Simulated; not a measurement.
LaZnSbO:
```
CELL_PARAMETERS angstrom
      4.22791     0.00000     0.00000
      0.00000     4.22791     0.00000
      0.00000     0.00000     9.60202
ATOMIC_POSITIONS crystal
  La 0.00000 0.50000 0.87964
  La 0.50000 0.00000 0.12036
  Zn 0.00000 0.00000 0.50000
  Zn 0.50000 0.50000 0.50000
  Sb 0.50000 0.00000 0.67745
  Sb 0.00000 0.50000 0.32255
  O  0.50000 0.50000 0.00000
  O  0.00000 0.00000 0.00000
```

Relaxed with r²SCAN. Special points in fractions of this cell's reciprocal vectors: Γ (0.000, 0.000, 0.000); X (0.000, 0.500, 0.000); M (0.500, 0.500, 0.000); Z (0.000, 0.000, 0.500); R (0.000, 0.500, 0.500); A (0.500, 0.500, 0.500).

Task: List the band energies nearest the valence-band maximum at these points for r²SCAN in a plane-wave PAW code.

Result: In eV from the valence-band maximum; about four levels below and three above (degenerate sets whole), none deeper than 8.9 eV; points with the same levels are listed once.

```tsv
k	below	above
Γ	-2.12 -2.12 -0.79 0.00 0.00	0.20 1.52 1.98
X	-2.08 -2.08 -0.74 -0.74	1.92 1.92 2.01 2.01
M	-3.27 -3.27 -2.87 -2.87	1.12 1.12 1.34 1.34
Z	-2.04 -2.04 -1.63 -0.11 -0.11	0.32 1.52 1.61
R	-1.85 -1.85 -0.72 -0.72	1.73 1.73 2.12 2.12
A	-3.28 -3.28 -2.77 -2.77	1.19 1.19 1.74 1.74
```

Space group P4/nmm. The workflow started from a Materials Project entry (that database holds measured and hypothetical structures alike); the Crystallography Open Database copy checked does not list it. Whether it is the stable phase at ambient conditions was not checked. The r²SCAN relaxation kept the symmetry of its start. At this level one shear constant (C44) came out slightly negative, but the phonons at Γ show no imaginary mode, so whether the phase is mechanically stable is left open. Spin–orbit coupling is left out wherever it is not named.

Potentials: the later of the program's two PAW sets.
